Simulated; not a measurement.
GeW2 in space group P4/nmm (No. 129; W on 2a, W on 2c, Ge on 2c) at seven volumes, the unnamed program at the PBE level (PAW), shape and atoms relaxed at each. One row is withheld.

```csv
V (Å³/atom),P (GPa)
14.681,25.46
15.165,15.35
15.649,6.88
16.133,0.00
16.617,-5.60
17.101,?
17.585,-12.84
```

Problem. Fit the shown pressures and predict the withheld one.

Solution. P = (3/2)B₀(x^(7/2) − x^(5/2))[1 + (3/4)(B′ − 4)(x − 1)] with x = (V₀/V)^(2/3). Least squares on the six rows gives V₀ = 16.136 Å³/atom, B₀ = 200 GPa, B′ = 6.50. At V = 17.101, x = 0.9620 and P = -9.61 GPa. The run itself gave -10.26 GPa.

A made-up cell: these elements were put on the sites of a structure type; neither database checked (COD, Materials Project) lists it. Whether it is the stable phase at ambient conditions was not checked. The cell was relaxed with PBE under the symmetry of its start; its stability against distortions is not shown here. No spin polarisation was allowed. Spin–orbit coupling is left out wherever it is not named.

Potentials: the later of the program's two PAW sets.
